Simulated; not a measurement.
Here is the system:

Na$_{2}$S (anti-fluorite, Fm-3m), a = b = c = 6.568 Å, α = β = γ = 90.00°; the cell used has 3 atoms.

This is the PBE-relaxed structure.

### Question
All from PBE (plane waves, PAW), unless another level is named. Predict the band gap.

### Answer
2.45 eV (direct).

### Question
Next, the hole effective mass, band 1 of 3 at the edge?

### Answer
2.8 along [100], 7.6 along [111] (mₑ).

### Question
What about the HSE06 gap on the PBE cell?

### Answer
3.43 eV.

### Question
Next, the hole effective mass, band 3 of 3 at the edge?

### Answer
0.43 along [100], 0.37 along [110], 0.36 along [111] (mₑ).

### Question
Predict the valence-band maximum.

### Answer
at Γ.

### Question
Next, the weight of the valence-edge state by species (Voronoi cells)?

### Answer
S 86 %, Na 14 %.

Symmetry was held in the PBE relaxation.

Potentials: the later of the program's two PAW sets.
